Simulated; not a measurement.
Ba2Fe2Se2OF2: collinear spin orders tried at one geometry (relaxed with PBEsol), each a single point on an 11×11×11 k-mesh and not all checked for lower states; spin gives the starting moment in μB.

A:
```yaml
crystal:
  lattice:
    - [-2.05380, 2.05380, 9.75925]
    - [2.05380, -2.05380, 9.75925]
    - [2.05380, 2.05380, -9.75925]
  atoms:
    - { symbol: Ba, position: [0.66881, 0.66881, 0.00000] }
    - { symbol: Ba, position: [0.33119, 0.33119, 0.00000] }
    - { symbol: Se, position: [0.08786, 0.08786, 0.00000], spin: 0.3 }
    - { symbol: Se, position: [0.91214, 0.91214, 0.00000], spin: 0.3 }
    - { symbol: Fe, position: [0.50000, 0.00000, 0.50000], spin: 3.4 }
    - { symbol: Fe, position: [0.00000, 0.50000, 0.50000], spin: -3.4 }
    - { symbol: O, position: [0.50000, 0.50000, 0.00000], spin: 0.4 }
    - { symbol: F, position: [0.75000, 0.25000, 0.50000] }
    - { symbol: F, position: [0.25000, 0.75000, 0.50000] }
```

B:
```yaml
crystal:
  lattice:
    - [-2.05380, 2.05380, 9.75925]
    - [2.05380, -2.05380, 9.75925]
    - [2.05380, 2.05380, -9.75925]
  atoms:
    - { symbol: Ba, position: [0.66881, 0.66881, 0.00000] }
    - { symbol: Ba, position: [0.33119, 0.33119, 0.00000] }
    - { symbol: Se, position: [0.08786, 0.08786, 0.00000], spin: 0.3 }
    - { symbol: Se, position: [0.91214, 0.91214, 0.00000], spin: 0.3 }
    - { symbol: Fe, position: [0.00000, 0.50000, 0.50000], spin: 3.4 }
    - { symbol: Fe, position: [0.50000, 0.00000, 0.50000], spin: 3.4 }
    - { symbol: O, position: [0.50000, 0.50000, 0.00000], spin: 0.4 }
    - { symbol: F, position: [0.25000, 0.75000, 0.50000] }
    - { symbol: F, position: [0.75000, 0.25000, 0.50000] }
```

### Question
Put the candidates in order of energy, lowest first, for PBEsol (plane waves, PAW).

### Answer
B (0 meV/atom), A (13 meV/atom)

Largest site moments (Löwdin): A 3.21, B 3.38 μB.

Space group I4/mmm. The workflow started from an entry of the Crystallography Open Database (COD, 293 K). Its standing as an ambient phase is unchecked. The cell was relaxed with PBEsol under the symmetry of its start; its stability against distortions is not shown here. The runs shown start from the moments given; the last run of the workflow is ferromagnetic, chosen from 2 collinear starts compared in the primitive cell (antiferromagnetic orders that need a larger cell were not tried, and starts can fall back to one state), not a proven ground state. No Hubbard U is applied. Scalar-relativistic: spin–orbit coupling is off unless named, which matters more the heavier the elements.

Potentials: the later of the program's two PAW sets.
